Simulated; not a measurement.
perovskite-structured BaThO3

Computed with an electronic-structure code (plane waves, PAW, 420 eV cutoff): PBE with spin–orbit coupling, two-component spinors, 6×6×6 k-mesh, Gaussian smearing of 0.05 eV. The datasets are the program's generated set soft_2.

```xyz
5
Lattice="4.5903 0.0000 0.0000 0.0000 4.5903 0.0000 0.0000 0.0000 4.5903" Properties=species:S:1:pos:R:3 pbc="T T T"
Ba    0.0000    0.0000    0.0000
Th    2.2951    2.2951    2.2951
O     0.0000    2.2951    2.2951
O     2.2951    2.2951    0.0000
O     2.2951    0.0000    2.2951
```

The compound is reported in the structure type of the start. The ideal cubic cell shuts out tilts of the octahedra, which such structures often take.

Cell and atoms are those of this level's equilibrium.

The cell has space group Pm-3m (read at 0.01 Å). In it the stress is -0.01, -0.01, -0.01, 0.00, 0.00, 0.00 GPa and the largest force component 0.000 eV/Å. Each change below starts from this cell, without further relaxation. Stress is in GPa, positive in compression, in the order xx, yy, zz, yz, xz, xy; energies are counted from the cell above.

**Question.** What happens when atom 1 (Ba) is moved by 0.05 Å along y?

**Answer.** The energy changes by 0.5 meV per cell, and the force on it along the shift is -0.0198 eV/Å (−F/u = 0.40 eV/Å²). Stress: 0.01, 0.00, 0.01, 0.00, 0.00, 0.00.
```tsv
atom	Fx (eV/Å)	Fy	Fz
Ba1	0.000	-0.020	0.000
Th2	0.000	0.128	0.000
O3	0.000	-0.073	0.000
O4	0.000	-0.073	0.000
O5	0.000	0.038	0.000
```

**Question.** What stress follows from an engineering strain of 3 % in xx, atoms carried along?

**Answer.** -5.37, -1.79, -1.79, 0.00, 0.00, 0.00 GPa; the energy changes by 51.3 meV per cell. The gap on the mesh goes from 2.70 eV to 2.64 eV.
The change of the stress over the strain gives a clamped-atom stiffness of about 179 GPa for this component, a secant value that lies under the elastic constant in tension and over it in compression, by several per cent for each per cent of strain.

Semilocal functionals underestimate band gaps, commonly by a third or more.

Timing: 3 timed runs behind this (inputs of 5 atoms) took 7.8 to 21 s of wall time each, on 8 threads (processor not recorded). The program was a development build.
